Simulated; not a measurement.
ZnF₂:
```yaml
crystal:
  lattice:
    - [4.63051, 0.00000, 0.00000]
    - [0.00000, 4.63051, 0.00000]
    - [0.00000, 0.00000, 3.08771]
  atoms:
    - { symbol: Zn, position: [0.50000, 0.50000, 0.50000] }
    - { symbol: Zn, position: [0.00000, 0.00000, 0.00000] }
    - { symbol: F, position: [0.69675, 0.69675, 0.00000] }
    - { symbol: F, position: [0.30325, 0.30325, 0.00000] }
    - { symbol: F, position: [0.80325, 0.19675, 0.50000] }
    - { symbol: F, position: [0.19675, 0.80325, 0.50000] }
```

Relaxed with LDA. Special points in fractions of this cell's reciprocal vectors: Γ (0.000, 0.000, 0.000); X (0.000, 0.500, 0.000); M (0.500, 0.500, 0.000); Z (0.000, 0.000, 0.500); R (0.000, 0.500, 0.500); A (0.500, 0.500, 0.500).

Task: List the band energies nearest the valence-band maximum at these points for DFT-LDA with PAW potentials.

Result: In eV from the valence-band maximum; about four levels below and three above (degenerate sets whole), none deeper than 8.9 eV; points with the same levels are listed once.

| k | below | above |
|---|---|---|
| Γ | -1.35 -0.39 -0.39 0.00 | 3.45 9.44 9.44 |
| X | -0.70 -0.70 -0.49 -0.49 | 6.13 6.13 10.38 10.38 |
| M | -1.39 -1.39 -0.41 -0.41 | 7.15 7.15 9.02 9.02 |
| Z | -1.39 -1.39 -1.34 -1.34 | 8.36 8.36 11.88 11.88 |
| R | -1.47 -1.47 -0.07 -0.07 | 8.93 8.93 10.23 10.23 |
| A | -1.33 -1.33 -0.86 -0.86 | 8.18 8.18 11.23 11.23 |

Space group P4_2/mnm (rutile). The LDA relaxation kept the symmetry of its start.

Potentials: the later of the program's two PAW sets.
